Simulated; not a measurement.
# Calculated ⁹⁷Mo nuclear quadrupole resonance for Si2Mo at a changed volume

Cell: an entry of the Crystallography Open Database (COD), relaxed with PBE at fixed cell and then changed (volume scaled by 0.94, ions relaxed).

```cif
data_structure
_symmetry_space_group_name_H-M 'P 1'
_symmetry_Int_Tables_number 1
_cell_length_a 4.4427
_cell_length_b 4.4427
_cell_length_c 4.4427
_cell_angle_alpha 138.684
_cell_angle_beta 138.684
_cell_angle_gamma 59.857
_cell_volume 37.83
loop_
_atom_site_label
_atom_site_type_symbol
_atom_site_fract_x
_atom_site_fract_y
_atom_site_fract_z
_atom_site_occupancy
Si1 Si 0.33406 0.33406 0.00000 1
Si2 Si 0.66594 0.66594 0.00000 1
Mo3 Mo 0.00000 0.00000 0.00000 1
```

Atoms are numbered from 1 in the order listed; like atoms form one site, named after its first atom.

Method: Kohn–Sham DFT, PBE, plane waves and PAW, scalar-relativistic, 420 eV cutoff, Γ-centred 20×20×20 k-points, Fermi–Dirac smearing 0.05 eV.

⁹⁷Mo: I = 5/2, Q = 255.0 mb (year-2017 value). Static lattice, zero field.

(1) The simulated lines lie at 6.11, 12.2 MHz. What are |C_Q|, η and |V_zz| at Mo?

## Answers

(1) For I = 5/2 and η = 0 the lines are 3|C_Q|/20 and twice that; η pulls their ratio below 2. Here |C_Q| = 40.8 MHz, η = 0.00 and |V_zz| = 6.61 × 10²¹ V/m². The calculation gives V_zz negative; the lines don't show the sign. The site has 10 Si at 2.56–2.57 Å.

An axis of threefold or higher order runs through Mo, so V_zz lies along it and η is zero.

With no gap above 0.1 eV, as in a metal, the gradients can converge slowly in k. Without spin–orbit coupling (the program notes it for Mo) the gradients can shift by some per cent, and by up to a factor of two, as the program warns. At this changed cell the PBE pressure is 18 GPa.

Cost: the run behind this (3 atoms in its input) took 45 s (wall time) on one thread of Arm Neoverse V1, with a peak memory of 0.65 GiB. Command: `dft run input.yaml --threads 1 --pin off --max-ram 3072MiB --backend cpu --events-out ev --progress --plain --runs-dir out`. The host was shared with other jobs. The program was a development build.
